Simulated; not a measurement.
The relaxed structure here is a generated cell of AlRh: the first start was made by placing the elements on the sites of a structure type, and the end was not matched to a known phase here, so it may be hypothetical.

A relaxed structure of AlRh. Space group Pna2₁ (No. 33). Method: PBEsol (plane waves to 420 eV, PAW, scalar-relativistic).

```xyz
16
Lattice="4.7452 0.0000 0.0000 0.0000 5.1588 0.0000 0.0000 0.0000 8.9943" Properties=species:S:1:pos:R:3 pbc="T T T"
Al     3.8916     4.6192     8.7412
Al     1.5190     3.1191     8.7412
Al     0.8536     0.5397     4.2441
Al     3.2262     2.0397     4.2441
Al     0.3044     2.0456     1.9411
Al     2.6769     0.5338     1.9411
Al     2.0682     4.6250     6.4382
Al     4.4408     3.1132     6.4382
Rh     0.2933     4.6735     1.9895
Rh     2.6659     3.0648     1.9895
Rh     4.4518     0.4853     6.4867
Rh     2.0792     2.0941     6.4867
Rh     0.8315     3.0736     4.1868
Rh     3.2041     4.6646     4.1868
Rh     1.5411     0.4942     8.6839
Rh     3.9136     2.0852     8.6839
```

For AlRh, the volume per atom is 13.76 Å³ and the density is 7.84 g/cm³. The band gap is zero (metallic). The density of states at the Fermi level is about 0.43 states/eV/atom (0.05 eV Fermi–Dirac broadening, 10×9×5 k-mesh) and the shortest distances is Al–Rh 2.52 Å; Al–Al 2.73 Å; Rh–Rh 2.77 Å. The k-mesh is 10×9×5.

Band energies at high-symmetry points (eV from the Fermi level; labels of this space group; no spin-orbit coupling), from −5 eV up to 4.5 eV:

| point | energies |
|---|---|
| Γ | -4.55 -4.55 -4.35 -4.27 -4.16 -3.98 -3.91 -3.79 -3.66 -3.62 -3.57 -3.41 -3.23 -3.21 -3.02 -2.97 -2.77 -2.66 -2.49 -2.27 -2.19 -2.08 -2.02 -2.00 -1.81 -1.76 -1.69 -1.51 -1.51 -1.42 -1.37 -1.37 -1.23 -1.16 -1.10 -0.94 -0.87 -0.75 -0.58 -0.39 -0.30 0.39 0.80 0.99 1.15 1.47 2.65 3.18 3.25 3.46 4.20 |
| X | -4.69 -4.69 -4.25 -4.25 -4.12 -4.12 -3.84 -3.84 -3.75 -3.75 -3.64 -3.64 -3.41 -3.41 -3.33 -3.33 -3.03 -3.03 -2.50 -2.50 -2.35 -2.35 -2.07 -2.07 -1.84 -1.84 -1.70 -1.70 -1.48 -1.48 -1.34 -1.34 -1.21 -1.21 -0.83 -0.83 -0.69 -0.69 -0.27 -0.27 0.02 0.02 0.87 0.87 1.13 1.13 2.04 2.04 3.37 3.37 3.98 3.98 4.28 4.28 |
| S | -4.84 -4.84 -4.29 -4.29 -4.05 -4.05 -3.72 -3.72 -3.68 -3.68 -3.51 -3.51 -3.19 -3.19 -3.11 -3.11 -2.74 -2.74 -2.56 -2.56 -2.53 -2.53 -1.88 -1.88 -1.83 -1.83 -1.45 -1.45 -1.36 -1.36 -1.16 -1.16 -0.85 -0.85 -0.59 -0.59 -0.58 -0.58 -0.03 -0.03 0.21 0.21 2.86 2.86 2.96 2.96 3.41 3.41 3.76 3.76 |
| Y | -4.78 -4.78 -4.70 -4.70 -4.13 -4.13 -4.06 -4.06 -3.90 -3.90 -3.75 -3.75 -3.40 -3.40 -3.11 -3.11 -2.95 -2.95 -2.73 -2.73 -2.47 -2.47 -2.15 -2.15 -1.83 -1.83 -1.76 -1.76 -1.55 -1.55 -1.34 -1.34 -1.13 -1.13 -0.90 -0.90 -0.80 -0.80 0.31 0.31 1.60 1.60 1.92 1.92 2.12 2.12 2.49 2.49 3.13 3.13 3.61 3.61 |
| Z | -4.39 -4.39 -4.27 -4.27 -4.18 -4.18 -4.14 -4.14 -3.62 -3.62 -3.27 -3.27 -3.16 -3.16 -2.96 -2.96 -2.68 -2.68 -2.49 -2.49 -2.29 -2.29 -2.03 -2.03 -1.86 -1.86 -1.65 -1.65 -1.53 -1.53 -1.34 -1.34 -1.15 -1.15 -0.88 -0.88 -0.71 -0.71 -0.59 -0.59 0.14 0.14 0.62 0.62 1.99 1.99 2.32 2.32 3.30 3.30 4.45 4.45 |
| U | -4.35 -4.35 -4.35 -4.35 -4.20 -4.20 -4.20 -4.20 -3.73 -3.73 -3.73 -3.73 -3.15 -3.15 -3.15 -3.15 -2.78 -2.78 -2.78 -2.78 -2.25 -2.25 -2.25 -2.25 -1.85 -1.85 -1.85 -1.85 -1.51 -1.51 -1.51 -1.51 -1.14 -1.14 -1.14 -1.14 -0.27 -0.27 -0.27 -0.27 0.64 0.64 0.64 0.64 1.13 1.13 1.13 1.13 3.99 3.99 3.99 3.99 |
| R | -4.38 -4.38 -4.29 -4.29 -4.05 -4.05 -3.81 -3.81 -3.65 -3.65 -3.60 -3.60 -3.22 -3.22 -3.07 -3.07 -2.86 -2.86 -2.69 -2.69 -2.57 -2.57 -1.99 -1.99 -1.68 -1.68 -1.33 -1.33 -1.19 -1.19 -1.12 -1.12 -0.86 -0.86 -0.67 -0.67 -0.50 -0.50 -0.03 -0.03 0.25 0.25 1.46 1.46 2.10 2.10 |
| T | -4.76 -4.76 -4.64 -4.64 -4.36 -4.36 -4.24 -4.24 -4.01 -4.01 -3.37 -3.37 -3.33 -3.33 -3.18 -3.18 -3.02 -3.02 -2.70 -2.70 -2.60 -2.60 -2.32 -2.32 -1.91 -1.91 -1.76 -1.76 -1.64 -1.64 -1.47 -1.47 -1.03 -1.03 -0.76 -0.76 -0.57 -0.57 0.41 0.41 1.04 1.04 1.39 1.39 2.46 2.46 2.84 2.84 3.56 3.56 4.20 4.20 |

No spin polarisation in the result.

The run could not lose the symmetry of its start, so the end can be a saddle point.

It was reached from a disturbed copy of a P6₃mc (No. 186) cell, against which it lies -0.48 eV/atom.
